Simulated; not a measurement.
An input:

Input:
```yaml
crystal:
  lattice:
    - [0.0, 2.79, 2.79]
    - [2.79, 0.0, 2.79]
    - [2.79, 2.79, 0.0]
  atoms:
    - { symbol: Ca, position: [0.0, 0.0, 0.0] }
kpoints:
  mp_grid: { grid: [10, 10, 10] }
hamiltonian:
  xc: r2scan
  dispersion: d4
  pseudopotentials: { kind: paw }
scf:
  occupations: { method: gaussian, width: 0.1 }
relax:
  f_tol: 0.02
  max_steps: 150
  cell: {}
output: { eigenvalues: true }
```

Question: How many symmetry operations and irreducible k-points will the run report?

Answer: 48 operations, 47 of 1000 k-points.

Question: With a cutoff of 500 eV, how many plane waves at Γ?

Answer: 1067.

It took roughly 12 core-seconds on shared server cores.

Space group Fm-3m (fcc (Cu type)). The r²SCAN+D4 relaxation kept the symmetry of its start. The pairwise dispersion correction was not fitted to metals.

Potentials: the later of the program's two PAW sets.

The program is a plane-wave DFT code.
